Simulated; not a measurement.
ZnSnN2:
Space group R-3m, hexagonal axes (No. 166); a = b = 3.1645 Å, c = 15.4063 Å, α = β = 90.00°, γ = 120.00°

```tsv
atom	site	symmetry	x	y	z
Zn	3a	-3m	0.0000	0.0000	0.0000
Sn	3b	-3m	0.0000	0.0000	0.5000
N	6c	3m	0.0000	0.0000	0.2472
```
(The calculation used a cell of 4 atoms; values per cell refer to that cell.)

Relaxed at zero pressure with PBEsol in a plane-wave PAW code.

Task: The volume is lowered by 3 % and shape and atoms relax at that volume. What pressure results, and how do the axes share the change?

Result: 6.0 GPa; a -0.9 %, b -0.9 %, c -1.2 %; the energy rises by 6 meV/atom.

Task: The gap sampled on the k-mesh is 0.68 eV before. And after?

Result: 0.78 eV.

Task: Give the new structure.

Result: 
Space group R-3m, hexagonal axes (No. 166); a = b = 3.135 Å, c = 15.224 Å, α = β = 90.00°, γ = 120.00°

| atom | site | symmetry | x | y | z |
|---|---|---|---|---|---|
| Zn | 3a | -3m | 0.0000 | 0.0000 | 0.0000 |
| Sn | 3b | -3m | 0.0000 | 0.0000 | 0.5000 |
| N | 6c | 3m | 0.0000 | 0.0000 | 0.2479 |

The phase is kept; no other phase was compared at this pressure.

The start of the workflow was typed in or built on a structure type; neither database checked (COD, Materials Project) lists it. Its standing as an ambient phase is unchecked. The PBEsol relaxation kept the symmetry of its start. At this level the phase is mechanically unstable. Its formation energy is positive at this level too, and a mechanically unstable cell is not metastable: it is a hypothetical structure held by its symmetry. Spin–orbit coupling is left out wherever it is not named.

Potentials: the earlier of the program's two PAW sets. The files were generated under PBE; for other functionals the program regenerates the frozen cores, and for LDA and PBEsol the local potential too.
